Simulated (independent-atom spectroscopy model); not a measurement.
X-ray reflectivity of GaP / IrO₂ / ZrO₂ / GaN

Simulated: specular X-ray reflectivity by Parratt recursion with Névot-Croce roughness and Henke factors; no beam divergence or background; θ is the grazing angle of incidence, not 2θ. Photon energy 8047.8 eV; layers from the top.

| layer | density (g/cm³) | thickness (nm) | roughness of its top (nm) |
| --- | --- | --- | --- |
| GaP | 3.58 | 20.4 | 0.17 |
| IrO₂ | 11.04 | 24.6 | 0.33 |
| ZrO₂ | 5 | 13.8 | 0.78 |
| GaN | 6.15 | substrate | 0.76 |

(θ (°), log₁₀ R): (0.070, -0.01), (0.090, -0.01), (0.110, -0.01), (0.130, -0.01), (0.150, -0.02), (0.170, -0.02), (0.190, -0.03), (0.210, -0.03), (0.230, -0.04), (0.250, -0.06), (0.270, -0.10), (0.290, -0.20), (0.310, -0.40), (0.330, -0.24), (0.350, -0.16), (0.370, -0.16), (0.390, -0.22), (0.410, -0.36), (0.430, -0.59), (0.450, -0.88), (0.470, -1.11), (0.490, -0.94), (0.510, -0.92), (0.530, -1.23), (0.550, -1.86), (0.570, -1.94), (0.590, -1.89), (0.610, -1.93), (0.630, -1.84), (0.650, -1.85), (0.670, -2.01), (0.690, -2.13), (0.710, -2.05), (0.730, -1.97), (0.750, -2.04), (0.770, -2.32), (0.790, -2.77), (0.810, -3.00), (0.830, -3.15), (0.850, -3.18)

The reflectivity stays below one half from 0.41° on. Away from its ends the grid shows 5 minima deeper than 0.02 in log₁₀ R, and log₁₀ R is -3.2 at 0.85°. Above the critical angle this step would barely resolve the fastest fringes.
